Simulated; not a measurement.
**AcSb, relaxed from a wurtzite start to space group P6_3/mmc (read at 0.02 Å)**

Level of theory: DFT, PBEsol, scalar-relativistic, no spin polarisation; plane waves to 600 eV with PAW datasets, 6×6×6 k-mesh, Gaussian smearing of 0.05 eV; PAW files: the program's generated set soft_2.

```
CELL_PARAMETERS angstrom
5.67616 0.00000 0.00000
-2.83808 4.91570 0.00000
0.00000 0.00000 6.65485
ATOMIC_POSITIONS crystal
Ac 0.66667 0.33333 0.06260
Ac 0.33333 0.66667 0.56260
Sb 0.66667 0.33333 0.56260
Sb 0.33333 0.66667 0.06260
```

The structure was built from a prototype; whether the compound forms in it isn't claimed.

At this volume the pressure is -0.12 GPa; it isn't quite the equilibrium of this level of theory.

| Property | Result |
| --- | --- |
| Space group | P6_3/mmc (No. 194) |
| Volume | 46.42 Å³/atom |
| Band gap | zero (semimetal) |
| Density of states at the Fermi level | about 0.0002 states/(eV·atom) (so small a value isn't resolved on this mesh) |
| f electrons (orthogonalised atomic orbitals) | Ac 0.35 |

Formal charges Ac³⁺, Sb³⁻ balance and leave closed shells on every ion, yet the run finds no gap: the anions' valence bands overlap the cations' empty bands. Semilocal functionals make gaps too small, by up to about 1 eV in such compounds, so the real crystal may have a narrow gap or be a semimetal.

These numbers lack spin–orbit coupling. At this volume the filled and empty bands only touch, so this is a zero-gap semimetal rather than a metal, and a semilocal functional can cause such a touching.

Timing: a run of the PBEsol single point behind this (4 atoms in its input) needed 37 s on 4 threads of Intel Xeon 6975P-C (Granite Rapids). Launch command: `dft run input.yaml --threads 4 --pin off --max-ram 4096MiB --backend cpu --events-out ev --progress --plain --runs-dir out`. The host was shared with other jobs. The program was a development build.
